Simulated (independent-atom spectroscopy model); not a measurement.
## Microprobe k-ratios of Y₆CoBi₂

Material: Y₆CoBi₂, density 6.635 g/cm³ (from a DFT-relaxed cell). k-ratios are calculated against notional pure-element standards by Monte Carlo with 8000 tracks; absorption is included, secondary fluorescence is not, and H to Be give no line.

Beam 20 keV at normal incidence, take-off angle 40°.

| line | mass share (%) | k-ratio | k / mass fraction | escaping fraction | mean depth (nm) |
| --- | --- | --- | --- | --- | --- |
| Y Lα | 52.8 | 0.486 | 0.92 | 0.63 | 430 |
| Co Kα | 5.8 | 0.0620 | 1.06 | 0.92 | 350 |
| Bi Mα | 41.4 | 0.269 | 0.65 | 0.50 | 420 |

Run: 1.0 s of CPU time on 1 thread of Intel(R) Xeon(R) Processor @ 2.60GHz (shared host), peak memory 0.87 GiB. The time includes the standards where they had not yet been cached.
